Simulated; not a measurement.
Ce:
```yaml
crystal:
  lattice:
    - [0.00000, 2.31925, 2.31925]
    - [2.31925, 0.00000, 2.31925]
    - [2.31925, 2.31925, 0.00000]
  atoms:
    - { symbol: Ce, position: [0.00000, 0.00000, 0.00000] }
```

Relaxed with r²SCAN+D4. Special points in fractions of this cell's reciprocal vectors: Γ (0.000, 0.000, 0.000); X (0.500, 0.000, 0.500); U (0.625, 0.250, 0.625); K (0.375, 0.375, 0.750); L (0.500, 0.500, 0.500); W (0.500, 0.250, 0.750).

Problem. List the band energies nearest the Fermi level at these points for r²SCAN+D4 (plane waves, PAW).

Solution. In eV from the Fermi level; about four levels below and three above (degenerate sets whole), none deeper than 8.9 eV; points with the same levels are listed once.

| k | below | above |
|---|---|---|
| Γ | -2.76 -0.42 | 0.40 0.40 0.40 |
| X | -3.40 -2.72 | 0.71 0.76 0.82 0.82 |
| U | -2.53 -0.59 | 0.60 0.67 0.72 |
| L | -2.33 -0.24 | 0.62 0.62 0.76 |
| W | -1.52 | 0.00 0.00 0.35 |

Space group Fm-3m (fcc (Cu type)). The cell was relaxed with r²SCAN+D4 under the symmetry of its start. The workflow began spin-polarised and lost its moments. The volume lies over 15 % below that of the usual cell of this phase: another minimum, or an error of the functional. The 4f shell is in the valence. No Hubbard U is applied. The pairwise dispersion correction was not fitted to metals. Spin–orbit coupling is left out wherever it is not named.

Potentials: the earlier of the program's two PAW sets. The files were generated under PBE; for other functionals the program regenerates the frozen cores, and for LDA and PBEsol the local potential too.
